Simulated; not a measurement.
Si (space group Cmcm)

```
CELL_PARAMETERS angstrom
      1.91252    -5.34732     0.00000
      1.91252     5.34732     0.00000
      0.00000     0.00000    12.65255
ATOMIC_POSITIONS crystal
  Si 0.75700 0.24300 0.44512
  Si 0.24300 0.75700 0.55488
  Si 0.24300 0.75700 0.94512
  Si 0.75700 0.24300 0.05488
  Si 0.42878 0.57122 0.65718
  Si 0.57122 0.42878 0.34282
  Si 0.57122 0.42878 0.15718
  Si 0.42878 0.57122 0.84282
  Si 0.97119 0.02881 0.40937
  Si 0.02881 0.97119 0.59063
  Si 0.02881 0.97119 0.90937
  Si 0.97119 0.02881 0.09063
```

This relaxed cell (volume V₀) is scaled evenly in all directions, its shape held. The atoms relax within the cell's symmetry.

Level of theory: PBEsol (plane waves to 420 eV, PAW, scalar-relativistic). k mesh 7×7×2 (Γ-centred), Fermi-Dirac smearing 0.05 eV. Energies are smeared free energies. Stress and pressure are positive under compression. With the shape held, the modulus is that of even scaling; a crystal free to change shape is softer. Si was relaxed with its symmetry unable to fall. This structure of Si comes from the Materials Project and wasn't matched to a measured cell, so whether it has been observed is unchecked; the measured ambient cells at hand have space group No. 227. ΔE is measured from the relaxed starting cell.

| V (Å³/atom) | ΔE (meV/atom) |
|---|---|
| 18.115 | 191.7 |
| 18.978 | 99.7 |
| 19.841 | 41.0 |
| 20.703 | 9.5 |
| 21.566 | 0.0 |
| 22.429 | withheld |
| 23.291 | 30.9 |
| 24.154 | 65.0 |
| 25.017 | 108.3 |

Task: Fit a third-order Birch-Murnaghan form (E₀, V₀, B₀, B₀′ free) to the given rows and predict ΔE at V = 22.429.

Result: Least squares on the 8 given rows: ΔE = E₀ + (9V₀B₀/16)·y²·[2 + (B₀′ − 4)y], y = (V₀/V)^(2/3) − 1, with V₀ = 21.568 Å³/atom, B₀ = 81.75 GPa (160.2 GPa = 1 eV/Å³; the term in eV is multiplied by 1000), B₀′ = 4.28, E₀ = 0.12 meV/atom; root-mean-square residual 0.13 meV/atom. At 22.429 the fit gives 8.3 meV/atom; the calculation gives 8.3 meV/atom, the same to the digits shown. For the pressure the fit gives -2.9 GPa against the computed -3.0 GPa.

(Under strain, the slope of the energy per volume gives the stress and its curvature an elastic modulus.)
